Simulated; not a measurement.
Ce:
```
Ce
1.0
    0.00000     2.26026     2.26026
    2.26026     0.00000     2.26026
    2.26026     2.26026     0.00000
Ce
1
Direct
  0.00000   0.00000   0.00000
```

Relaxed with LDA. Special points in fractions of this cell's reciprocal vectors: Γ (0.000, 0.000, 0.000); X (0.500, 0.000, 0.500); U (0.625, 0.250, 0.625); K (0.375, 0.375, 0.750); L (0.500, 0.500, 0.500); W (0.500, 0.250, 0.750).

Problem. List the band energies nearest the Fermi level at these points for the unnamed program at the LDA level (PAW).

Solution. In eV from the Fermi level; about four levels below and three above (degenerate sets whole), none deeper than 8.9 eV; points with the same levels are listed once.

| k | below | above |
|---|---|---|
| Γ | -2.49 -0.38 | 0.39 0.39 0.39 |
| X | -3.49 -2.84 | 0.52 0.69 0.69 |
| U | -2.63 -0.53 | 0.47 0.68 0.68 |
| L | -2.33 -0.29 | 0.46 0.46 0.91 |
| W | -1.41 -0.05 -0.05 | 0.14 0.79 0.79 |

Space group Fm-3m (fcc (Cu type)). The cell was relaxed with LDA under the symmetry of its start. The workflow began spin-polarised and lost its moments. The volume lies over 15 % below that of the usual cell of this phase: another minimum, or an error of the functional. The 4f shell is in the valence. No Hubbard U is applied. Spin–orbit coupling is left out wherever it is not named.

Potentials: the later of the program's two PAW sets.
